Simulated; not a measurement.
## RaCl2 in the MoSi2-type structure, explained

Computed with an electronic-structure code (plane waves, PAW, 600 eV cutoff): PBE, scalar-relativistic, no spin polarisation, Γ-centred 8×8×8 mesh, 0.05 eV Gaussian smearing; PAW files: the program's generated set soft_2.

The cell came from substitution into a structure type; whether the compound takes it is for experiment to say.

The relaxed structure (symmetry read at 0.01 Å). It takes space group I4/mmm (No. 139, tetragonal). The conventional cell has a = 4.294 Å, b = 4.294 Å, c = 9.875 Å, α = 90.00°, β = 90.00°, γ = 90.00°. Around Ra (site symmetry 4/mmm) lie 10 Cl at 3.37 to 3.42 Å. Cl (site symmetry 4mm) is surrounded by 5 Cl at 3.13 to 3.53 Å and 5 Ra at 3.37 to 3.42 Å. (Shells end 15 % past the nearest neighbour.)

Should it be a metal or an insulator?

Formal charges Ra²⁺, Cl⁻ balance and leave closed shells on every ion, so a band insulator is expected, and the gap is 3.33 eV.

How ionic is it?

Bader charges against formal ones: Ra +1.60 (+2), Cl −0.80 (−1). The cations give up 80 % of the formal charge; Bader charges stay under formal ones because the anions' density reaches into the cations' basins, though a share this high marks a strongly ionic bond.

How stiff is it, in energy terms?

B0·V0 = 30.5 GPa × 30.34 Å³ = 5.78 eV/atom sets the scale: near the minimum ΔE ≈ ½ B0 V0 x², with x = V/V0 − 1, and a pressure of 0.3 GPa squeezes the volume by about 1 %. At the ends of the curve: x = −5.5 % predicts 8.6 meV/atom and the run gives 9.6; x = +10.1 % predicts 29.2 meV/atom and the run gives 24.2. Compression costs more and expansion less than the parabola says, since the crystal stiffens as it shrinks; B0′ measures that.

All results together:

```
Volume                                                : 30.35 Å³/atom
Band gap                                              : 3.33 eV
Smallest direct gap                                   : 3.70 eV
Bader charges                                         : Ra 1.60; Cl -0.80 e
Formation energy from the elements (0 K, uncorrected) : -2.37 eV/atom
Bulk modulus (Birch–Murnaghan)                        : 31 GPa
Pressure derivative B0′                               : 4.8
```

Semilocal functionals underestimate band gaps, commonly by a third or more. These numbers lack spin–orbit coupling.

Wall-clock times with 3 atoms in the input, where recorded: PBE fixed-volume relaxation (7 runs), 21 to 33 s each; PBE single point, 33 s. They ran on 2 threads of Arm Neoverse V1. Launch command: `dft run input.yaml --threads 2 --pin off --max-ram 3072MiB --backend cpu --events-out ev --progress --plain --runs-dir out`. The times give a sense of scale, and aren't a controlled comparison. The hosts were shared with other jobs. The program was a development build.
